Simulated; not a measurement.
AlAs:
```xyz
2
Lattice="0.0000 2.8389 2.8389 2.8389 0.0000 2.8389 2.8389 2.8389 0.0000" Properties=species:S:1:pos:R:3 pbc="T T T"
As     4.2584     4.2584     4.2584
Al     0.0000     0.0000     0.0000
```

Tensor components refer to the Cartesian frame of this cell.

Problem. Give the high-frequency dielectric tensor and the Born effective charge tensors of the independent atoms from DFPT, the unnamed program at the r²SCAN level (PAW).

Solution. 
ε∞:
```
8.21  0.00  0.00
0.00  8.21  0.00
0.00  0.00  8.21
```
Z* of atom 1 (As), rows: field, columns: displacement, in e:
```
-2.17   0.00   0.00
 0.00  -2.17   0.00
 0.00   0.00  -2.17
```
Z* of atom 2 (Al), rows: field, columns: displacement, in e:
```
2.17  0.00  0.00
0.00  2.17  0.00
0.00  0.00  2.17
```

Static charges for comparison (Bader): As1 -2.08, Al2 +2.08 e. Born charges measure polarisation by displacement and can exceed these by far.

Space group F-43m (zinc blende). The r²SCAN relaxation kept the symmetry of its start. Scalar-relativistic: spin–orbit coupling is off unless named, which matters more the heavier the elements.

Potentials: the later of the program's two PAW sets.
